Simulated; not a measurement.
An input:

Input:
```yaml
crystal:
  lattice:
    - [-2.635272, 2.635272, 5.2788]
    - [2.635272, -2.635272, 5.2788]
    - [2.635272, 2.635272, -5.2788]
  atoms:
    - { symbol: Cu, position: [0.0, 0.0, 0.0] }
    - { symbol: Cu, position: [0.75, 0.25, 0.5] }
    - { symbol: Zn, position: [0.25, 0.75, 0.5] }
    - { symbol: Ge, position: [0.5, 0.5, 0.0] }
    - { symbol: S, position: [0.629, 0.628, 0.513] }
    - { symbol: S, position: [0.115, 0.116, 0.487] }
    - { symbol: S, position: [0.372, 0.885, 0.001] }
    - { symbol: S, position: [0.884, 0.371, 0.999] }
kpoints:
  mp_grid: { grid: [7, 7, 7] }
basis: { xc_grid: 2 }
hamiltonian:
  xc: pbesol
  pseudopotentials: { kind: paw }
scf:
  occupations: { method: gaussian, width: 0.05 }
relax:
  f_tol: 0.02
  max_steps: 150
  cell: {}
output: { eigenvalues: true }
```

Task: How many symmetry operations and irreducible k-points will the run report?

Result: 4 operations, 52 of 343 k-points.

Task: With a cutoff of 420 eV, how many plane waves at Γ?

Result: 2897.

Space group I-4. The cell was relaxed with PBEsol (later HSE06) under the symmetry of its start. The run is not spin-polarised.

Potentials: the later of the program's two PAW sets.

The program is a plane-wave DFT code.
